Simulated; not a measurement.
Mg2O and its competing phases

Method: DFT PBE, scalar-relativistic, plane waves, PAW. All cells share a 420 eV cutoff and Γ-centred k meshes spaced about 0.3 Å⁻¹ or finer (0.25 for metals, 2π included). No spin polarisation.

The zero of energy is the elements' standard structures at the same level (O₂ as a molecule); no fitted shifts are applied.

These are static total energies at zero pressure.

The competitors are the elements and 2 reference phases of this chemical system (from databases or known types: MgO, MgO2), relaxed at the same level; other known phases may be missing.

The candidate was reached from: a cell proposed by chemical analogy.

```cif
data_structure
_symmetry_space_group_name_H-M 'P-3m1'
_symmetry_Int_Tables_number 164
_cell_length_a 3.0774
_cell_length_b 3.0774
_cell_length_c 10.1026
_cell_angle_alpha 90.000
_cell_angle_beta 90.000
_cell_angle_gamma 120.000
_cell_volume 82.85
loop_
_atom_site_label
_atom_site_type_symbol
_atom_site_symmetry_multiplicity
_atom_site_Wyckoff_symbol
_atom_site_fract_x
_atom_site_fract_y
_atom_site_fract_z
_atom_site_occupancy
Mg1 Mg 1 a 0.00000 0.00000 0.00000 1
Mg2 Mg 2 d 0.33333 0.66667 0.75590 1
Mg3 Mg 1 b 0.00000 0.00000 0.50000 1
O1 O 2 d 0.33333 0.66667 0.12050 1
```

**Question.** Is it stable, and against what?

**Answer.** Not stable. Its formation energy is -1.649 eV/atom. The lowest competing mixture at this composition is this:

| phase | space group | source | share of atoms | ΔE_f (eV/atom) |
| --- | --- | --- | --- | --- |
| Mg | - | element | 0.3333 | -0.0019 |
| MgO | Fm-3m (No. 225) | Materials Project | 0.6667 | -2.685 |

The lowest database cell of Mg (-0.0019) lies slightly below the reference, hence the non-zero entry.

The mixture lies at -1.791 eV/atom, and the candidate lies 142 meV/atom above it. The candidate matches no cell in the subsets of the Crystallography Open Database and the Materials Project at hand. It is metastable at best. Phonons aren't part of this comparison.
